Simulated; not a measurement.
BaTiO$_{3}$:
```
CELL_PARAMETERS angstrom
      0.00000     2.79411    -2.79914
      0.00000     2.79411     2.79914
      3.92410     0.00000     0.00000
ATOMIC_POSITIONS crystal
  Ba 0.99831 0.00169 0.00000
  Ti 0.48830 0.51170 0.50000
  O  0.50894 0.98550 0.50000
  O  0.01450 0.49106 0.50000
  O  0.51006 0.48994 0.00000
```

x, y and z are the axes in which the lattice vectors are written.

Q: Give the high-frequency dielectric tensor and the Born effective charge tensors of the independent atoms from DFPT, the unnamed program at the LDA level (PAW).

A: 
ε∞:
```
6.51  0.00  0.00
0.00  6.31  0.00
0.00  0.00  6.04
```
Z* of atom 1 (Ba), rows: field, columns: displacement, in e:
```
2.77  0.00  0.00
0.00  2.82  0.00
0.00  0.00  2.79
```
Z* of atom 2 (Ti), rows: field, columns: displacement, in e:
```
7.09  0.00  0.00
0.00  6.78  0.00
0.00  0.00  6.25
```
Z* of atom 3 (O), rows: field, columns: displacement, in e:
```
-2.12   0.00   0.00
 0.00  -3.77  -1.64
 0.00  -1.52  -3.48
```
Z* of atom 5 (O), rows: field, columns: displacement, in e:
```
-5.63   0.00   0.00
 0.00  -2.07   0.00
 0.00   0.00  -2.08
```

Space group Amm2. This is a known low-temperature phase of the composition, computed here at zero pressure and temperature. The cell was relaxed with LDA under the symmetry of its start. At this level the phase is dynamically unstable (imaginary phonons). No spin polarisation was allowed. Spin–orbit coupling is left out wherever it is not named.

Potentials: the earlier of the program's two PAW sets. The files were generated under PBE; for other functionals the program regenerates the frozen cores, and for LDA and PBEsol the local potential too.
